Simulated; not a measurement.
Relaxed-ion elastic tensor of InPd (CsCl type, space group No. 221) in GPa (Voigt order), plane-wave PAW PBEsol; density 10.73 g/cm³, 17.12 Å³ per atom.

```json
[
 {"": "1", "1": "158", "2": "126", "3": "126", "4": "0.0", "5": "0.0", "6": "0.0"},
 {"": "2", "1": "126", "2": "158", "3": "126", "4": "0.0", "5": "0.0", "6": "0.0"},
 {"": "3", "1": "126", "2": "126", "3": "158", "4": "0.0", "5": "0.0", "6": "0.0"},
 {"": "4", "1": "0.0", "2": "0.0", "3": "0.0", "4": "56.7", "5": "0.0", "6": "0.0"},
 {"": "5", "1": "0.0", "2": "0.0", "3": "0.0", "4": "0.0", "5": "56.7", "6": "0.0"},
 {"": "6", "1": "0.0", "2": "0.0", "3": "0.0", "4": "0.0", "5": "0.0", "6": "56.7"}
]
```

Task: Is the crystal mechanically stable?

Result: Yes: the smallest eigenvalue of C is 32.0 GPa.

Task: Work out the Voigt, Reuss and Hill averages.

Result: K_V = 136, K_R = 136, K_H = 136; G_V = 40.4, G_R = 28.1, G_H = 34.3 GPa.

Task: Give Young's modulus, Poisson's ratio, Pugh's ratio and the universal anisotropy index.

Result: E = 9KG/(3K + G) = 94.9 GPa; ν = 0.38; K/G = 3.98 (ductile by the Pugh limit of 1.75); A_U = 5G_V/G_R + K_V/K_R − 6 = 2.19.

Task: Estimate the sound speeds and the Debye temperature.

Result: v_l = √((K + 4G/3)/ρ) = 4120 m/s, v_t = √(G/ρ) = 1790 m/s, mean 2020 m/s; Θ = (h/k)(3n/4πV)^(1/3) v_m = 233 K.

Task: Give the Zener ratio and Young's modulus along [100], [110] and [111].

Result: A = 2C44/(C11 − C12) = 3.55; 1/E = S11 − 2(S11 − S12 − S44/2)Γ with Γ = 0, 1/4, 1/3 gives 46.2, 95.9, 149 GPa.

Task: Solve the Christoffel equation for the three sound speeds along [100], [110], [111].

Result: Eigenvalues of C_ijkl n_j n_l equal ρv². In km/s, slowest first: [100] 2.30, 2.30, 3.83; [110] 1.22, 2.30, 4.30; [111] 1.66, 1.66, 4.44.

Space group Pm-3m (CsCl type). Symmetry was held in the PBEsol relaxation. The run is not spin-polarised. As this level gives no gap, shear constants depend on the k-mesh and smearing (Fermi–Dirac, 0.1 eV here).

Potentials: the earlier of the program's two PAW sets. The files were generated under PBE; for other functionals the program regenerates the frozen cores, and for LDA and PBEsol the local potential too.
